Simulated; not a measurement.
A run. Input:

Input:
```yaml
crystal:
  lattice:
    - [5.3877264231, 0.0, 0.0]
    - [-2.6938632115, 4.665907951, 0.0]
    - [0.0, 0.0, 8.5086757736]
  atoms:
    - { symbol: Mn, position: [0.8492400764, 0.6984801528, 0.8694869753], spin: 1.92 }
    - { symbol: Mn, position: [0.1507599236, 0.8492400764, 0.1305130247], spin: 1.92 }
    - { symbol: Mn, position: [0.3015198472, 0.1507599236, 0.8694869753], spin: 1.92 }
    - { symbol: Mn, position: [0.1507599236, 0.3015198472, 0.1305130247], spin: 1.92 }
    - { symbol: Mn, position: [0.8492400764, 0.1507599236, 0.8694869753], spin: 1.92 }
    - { symbol: Mn, position: [0.6984801528, 0.8492400764, 0.1305130247], spin: 1.92 }
    - { symbol: Sn, position: [0.3333333333, 0.6666666667, 0.8813070246], spin: -0.08 }
    - { symbol: Sn, position: [0.6666666667, 0.3333333333, 0.1186929754], spin: -0.08 }
    - { symbol: Mn, position: [0.8492400764, 0.6984801528, 0.3694869753], spin: -1.92 }
    - { symbol: Mn, position: [0.1507599236, 0.8492400764, 0.6305130247], spin: -1.92 }
    - { symbol: Mn, position: [0.3015198472, 0.1507599236, 0.3694869753], spin: -1.92 }
    - { symbol: Mn, position: [0.1507599236, 0.3015198472, 0.6305130247], spin: -1.92 }
    - { symbol: Mn, position: [0.8492400764, 0.1507599236, 0.3694869753], spin: -1.92 }
    - { symbol: Mn, position: [0.6984801528, 0.8492400764, 0.6305130247], spin: -1.92 }
    - { symbol: Sn, position: [0.3333333333, 0.6666666667, 0.3813070246], spin: 0.08 }
    - { symbol: Sn, position: [0.6666666667, 0.3333333333, 0.6186929754], spin: 0.08 }
kpoints:
  mp_grid: { grid: [9, 9, 5] }
  band_path:
    path:
      - [[0.0, 0.0, 0.0], [0.5, 0.0, 0.0], [0.3333333333, 0.3333333333, 0.0], [0.0, 0.0, 0.0], [0.0, 0.0, 0.5], [0.5, 0.0, 0.5], [0.3333333333, 0.3333333333, 0.5], [0.0, 0.0, 0.5]]  # Γ-M-K-Γ-A-L-H-A
      - [[0.5, 0.0, 0.5], [0.5, 0.0, 0.0]]  # L-M
      - [[0.3333333333, 0.3333333333, 0.5], [0.3333333333, 0.3333333333, 0.0]]  # H-K
    npoints: 7
basis: { xc_grid: 2 }
hamiltonian:
  xc: pbesol
  pseudopotentials: { kind: paw }
magnetization: { spin_polarized: true }
scf:
  n_extra_bands: 44
  convergence: { dr2_threshold: 0.0000000001 }
  occupations: { method: gaussian, width: 0.1 }
checkpoint: { write: metal.run }
output:
  forces: true
  stress: true
  eigenvalues: true
  cutoff_correction: 700 eV
  dos:
    e_range: [-15.0, 12.0]
    de: 0.05
    nscf_kmesh: { grid: [13, 13, 8] }
    projected: { site_lists: { cell: [Mn, Sn] } }
```

Output (shortened):

```
Pseudopotential: Mn, paw, valence charge 15
Pseudopotential: Sn, paw, valence charge 14
Functional definition: PBEsol
Crystal: 16 atoms, lattice volume = 213.896 Å³
Basis set: ecut = 420 eV, 4127 PW (Γ), exchange–correlation on 80×80×120 points (8 copies of the dense FFT grid, shifted against one another)
Bands: 162, of which v1, the nominal top of the filled ones, is band 118 counted from 1 (117 counted from 0)
Symmetry: 12 space group operations
Space group: P-3m1 (ITA 164), of the structure as read, at distance tolerance 6.0e-5 Å
k-points: 50 of 405
Starting moments: Σ|m| = 23.36 μB on 16 of 16 sites
Starting magnetic order: antiferromagnet; a translation exchanges its spin sublattices: spin-degenerate at every k-point
spin-down is spin-up translated by (0, 0, 0.5) …
SCF iter   1: F=—  HF=-70216.953774 eV  |F-HF|=—  |Δ(HF+E_count)|=         —  Δρ=5.36e-2 (↑5.36e-2 ↓5.36e-2)  dr2=1.94e1  dr2_m=1.26e0  M=0.000 μB ∫|m|=19.888 μB  β_m=0.30  ethr=3.10e-3  ⟨swp⟩=5.0  Hψ=27709  notcnv=0  defer=320
Mixer restart at iter 1: flushing history
preconditioner: auto → Kerker (q_TF=auto, 2.773 Å⁻¹)
spin=Collinear: Kerker preconditioning applied to the charge; magnetization (m = ρ↑ − ρ↓) channel mixes plain (no charge-response kernel on spin).
SCF iter   2: F=—  HF=-70213.610653 eV  |F-HF|=—  |Δ(HF+E_count)|=    3.34e0  Δρ=2.62e-2 (↑2.62e-2 ↓2.62e-2)  dr2=8.43e0  dr2_m=5.73e-1  M=0.000 μB ∫|m|=22.134 μB  β_m=0.38  ethr=3.10e-3  ⟨swp⟩=2.4  Hψ=11693  notcnv=0  defer=1703
SCF iter   3: F=—  HF=-70218.497117 eV  |F-HF|=—  |Δ(HF+E_count)|=    4.89e0  Δρ=2.05e-2 (↑2.05e-2 ↓2.05e-2)  dr2=5.67e0  dr2_m=4.19e-1  M=0.000 μB ∫|m|=23.052 μB  β_m=0.69  ethr=3.10e-3  ⟨swp⟩=2.0  Hψ=8483  notcnv=0  defer=1702
SCF iter   4: F=—  HF=-70222.155859 eV  |F-HF|=—  |Δ(HF+E_count)|=    3.66e0  Δρ=1.15e-2 (↑1.15e-2 ↓1.15e-2)  dr2=1.78e0  dr2_m=1.19e-1  M=0.000 μB ∫|m|=23.212 μB  β_m=0.73  ethr=2.40e-3  ⟨swp⟩=2.0  Hψ=9733  notcnv=0  defer=1702
SCF iter   5: F=—  HF=-70222.373730 eV  |F-HF|=—  |Δ(HF+E_count)|=   2.18e-1  Δρ=5.63e-3 (↑5.63e-3 ↓5.63e-3)  dr2=1.61e-1  dr2_m=6.86e-3  M=0.000 μB ∫|m|=22.767 μB  β_m=0.83  ethr=7.53e-4  ⟨swp⟩=2.4  Hψ=11027  notcnv=0  defer=1702
SCF iter   6: F=—  HF=-70222.367510 eV  |F-HF|=—  |Δ(HF+E_count)|=   6.22e-3  Δρ=3.38e-3 (↑3.38e-3 ↓3.38e-3)  dr2=5.79e-2  dr2_m=4.16e-3  M=0.000 μB ∫|m|=22.884 μB  β_m=0.92  ethr=6.84e-5  ⟨swp⟩=2.3  Hψ=9789  notcnv=0  defer=1679
SCF iter   7: F=—  HF=-70222.363502 eV  |F-HF|=—  |Δ(HF+E_count)|=   4.01e-3  Δρ=5.31e-4 (↑5.31e-4 ↓5.31e-4)  dr2=1.82e-3  dr2_m=1.23e-4  M=0.000 μB ∫|m|=23.021 μB  β_m=0.96  ethr=2.45e-5  ⟨swp⟩=2.0  Hψ=10685  notcnv=0  defer=1679
SCF iter   8: F=—  HF=-70222.363802 eV  |F-HF|=—  |Δ(HF+E_count)|=   3.00e-4  Δρ=8.91e-5 (↑8.91e-5 ↓8.91e-5)  dr2=5.27e-5  dr2_m=1.97e-6  M=0.000 μB ∫|m|=23.039 μB  β_m=0.98  ethr=7.71e-7  ⟨swp⟩=2.0  Hψ=10201  notcnv=0  defer=1679
SCF iter  14: F=-70222.363792 eV  HF=-70222.363792 eV  |F-HF|=0.00e0  |Δ(HF+E_count)|=    0.00e0  Δρ=2.73e-8 (↑2.73e-8 ↓2.73e-8)  dr2=5.67e-12  dr2_m=2.18e-13  M=0.000 μB ∫|m|=23.043 μB  ethr=1.00e-12  ⟨swp⟩=10.0  Hψ=43832  notcnv=0
SCF 1 converged in 14 iterations: F = -70222.363792 eV  dr2 = 5.67e-12
NSCF: frozen V_eff on 66 k-points
spin-down is spin-up translated by (0, 0, 0.5) …
NSCF: frozen V_eff on 147 k-points
spin-down is spin-up translated by (0, 0, 0.5) …
SCF converged after 14 iterations
Magnetization: 0.0000 μB (118.0000 up, 118.0000 down)
Absolute magnetization: 23.0581 μB (∫|ρ↑−ρ↓|, with the PAW one-centre terms)
Spin contamination: 9.8656 ħ² per cell (⟨S²⟩ above its minimum at these occupations)
Per-site moments (μB) at R_I (Å): [(1.7854480313546792, 1.0051633646013927), (1.7854480313546783, 1.0051633646013929), (1.7854480313546783, 1.0051633646013927), (1.7854480313546794, 1.0051633646013929), (1.785448031354678, 1.0051633646013929), …
Free energy (F): -70222.363792 eV
Harris-Foulkes:  -70222.363792 eV  (|F-HF|=0.00e0)
Internal energy: -70222.304323 eV  (E = F + TS)
E sigma→0 (E₀):  -70222.334058 eV
Entropy (-TS):   -0.059469 eV (-3.717 meV/atom)
Estimated correction to a cutoff of 700 eV: -0.028445 eV
Fermi energy:    18.104391 eV
--- Per-component energies (eV) ---
  E_band       = -2184.512738
  E_kinetic    = 4465.746313
  E_local      = -23668.992619  (includes V_loc(G=0)·N_el)
  E_nonlocal   = 2794.652221
  E_hartree    = 10698.731757
  E_xc         = -2890.377094
  E_vxc        = -2155.633763  (∫ρ·V_xc dr)
  E_paw        = -31519.901628  (= ΣΔE_a)
  E_vpaw       = -5017.748485  (= ΣTr[D̂ρ^β])
  E_aug_tail   = -0.000115  (compensation charges beyond the density's cutoff)
  E_ewald      = -30105.338319
  E_core_change = 3.175163  (= ΣΔE_core)
  E_smearing   = -0.059469  (= −TS)
  E_closure    =  0.000000  (closes the sum)
  Σ components = -70222.363792   (vs F -70222.363792, Δ=0.00e0)
  [band-id]    e_kinetic+e_local+e_nonlocal+2·e_hartree+e_vxc+e_vpaw+e_augmentation_tail = -2184.512935   (vs E_band -2184.512738, Δ=-1.97e-4)
--- Forces (eV/Å), atoms counted from 1 ---
  atom   1  Mn     0.00000000    -0.00000608     0.00026228
  atom   2  Mn     0.00000527    -0.00000304    -0.00026228
  atom   3  Mn     0.00000527     0.00000304     0.00026228
  atom   4  Mn     0.00000000     0.00000608    -0.00026228
  atom   5  Mn    -0.00000527     0.00000304     0.00026228
  atom   6  Mn    -0.00000527    -0.00000304    -0.00026228
  atom   7  Sn     0.00000000     0.00000000    -0.00012169
  atom   8  Sn     0.00000000     0.00000000     0.00012169
  atom   9  Mn     0.00000000    -0.00000608     0.00026228
  atom  10  Mn     0.00000527    -0.00000304    -0.00026228
  atom  11  Mn     0.00000527     0.00000304     0.00026228
  atom  12  Mn     0.00000000     0.00000608    -0.00026228
  atom  13  Mn    -0.00000527     0.00000304     0.00026228
  atom  14  Mn    -0.00000527    -0.00000304    -0.00026228
  atom  15  Sn     0.00000000     0.00000000    -0.00012169
  atom  16  Sn     0.00000000     0.00000000     0.00012169
  max |Σ_I F_I| component: 1.42e-17 eV/Å
--- Stress (GPa, compression-positive) ---
       -0.001907       0.000000       0.000000
        0.000000      -0.001907       0.000000
        0.000000       0.000000       0.000752
  P = ⅓ Tr σ = -0.0010 GPa (-0.010 kbar)
--- Band table (eV; the first three rows and the last of 100) ---
  k-point 0 ↑: bands = ["-61.6512", "-61.6258", "-61.5938", "-61.5938", "-61.5813", "-61.5813", "-59.6689", "-59.6418", "-59.6084", "-59.6084", "-59.5951", "-59.5951", "-30.6621", "-30.6621", "-30.6450", "-30.6450", "-30.6373", "-30.6263", "-30.6221", …
  k-point 1 ↑: bands = ["-61.6512", "-61.6258", "-61.5938", "-61.5938", "-61.5813", "-61.5813", "-59.6689", "-59.6418", "-59.6084", "-59.6084", "-59.5951", "-59.5951", "-30.6622", "-30.6622", "-30.6449", "-30.6449", "-30.6372", "-30.6263", "-30.6222", …
  k-point 2 ↑: bands = ["-61.6512", "-61.6258", "-61.5938", "-61.5938", "-61.5813", "-61.5813", "-59.6689", "-59.6418", "-59.6084", "-59.6084", "-59.5951", "-59.5951", "-30.6622", "-30.6622", "-30.6448", "-30.6448", "-30.6369", "-30.6263", "-30.6224", …
  k-point 49 ↓: bands = ["-61.6469", "-61.6217", "-61.5962", "-61.5962", "-61.5831", "-61.5831", "-59.6643", "-59.6373", "-59.6111", "-59.6111", "-59.5970", "-59.5970", "-30.6503", "-30.6503", "-30.6325", "-30.6325", "-30.6302", "-30.5909", "-30.5900", …
```

Cost: very roughly 10 core-minutes on shared cores.

The workflow started from an entry of the Crystallography Open Database (COD), hexagonal Mn₃Sn in P6₃/mmc (No. 194). This cell is that structure doubled along c, with its symmetry lowered to P-3m1 by the imposed collinear spin order. The PBEsol relaxation kept the symmetry of its start, as lowered by the spin order; its stability against distortions is not shown here. Magnetic state: antiferromagnetic, chosen from 5 collinear starts compared on coarse meshes (ties went to the first, and starts can fall back to one state), not a proven ground state. The volume moved by -15 % from the start of the relaxation. Its formation energy is positive at this level in this state. Real Mn₃Sn is a non-collinear, triangular antiferromagnet, an order that was not tried; this collinear PBEsol state is a model, much denser than the measured crystal. Point labels and valley counts follow the cell and symmetry of the run, lower than the named group. Spin–orbit coupling is left out wherever it is not named.

Potentials: the later of the program's two PAW sets.

The program is a plane-wave DFT code.
